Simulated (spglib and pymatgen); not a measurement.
## VS₂ in P6₃/mmc

Space group P6₃/mmc (No. 194); a = 3.1878 Å, b = 3.1878 Å, c = 12.6317 Å, α = 90.00°, β = 90.00°, γ = 120.00°

```json
[
 {"atom": "V", "site": "2c", "symmetry": "-6m2", "x": "0.3333", "y": "0.6667", "z": "0.2500"},
 {"atom": "S", "site": "4f", "symmetry": "3m.", "x": "0.6667", "y": "0.3333", "z": "0.1328"}
]
```

Task: Describe the stacking of atomic layers parallel to (101) and the surface mesh of an ideal cut.

Result: Surface mesh 3.188 Å × 13.028 Å, angle 97.0°, area 41.22 Å². The stacking repeats (up to a lateral shift) every 2.697 Å. Layers (atoms within 0.1 Å grouped), per mesh:

| layer | height (Å) | atoms | gap to next (Å) |
|---|---|---|---|
| 1 | 0.00 | S | 0.45 |
| 2 | 0.45 | S | 0.18 |
| 3 | 0.63 | S | 0.45 |
| 4 | 1.08 | S | 0.58 |
| 5 | 1.66 | V | 0.45 |
| 6 | 2.11 | V | 0.58 |

Coordinates from mp-1013525 of the Materials Project (computed, not measured). (spglib and pymatgen; tolerance 0.01 Å.)
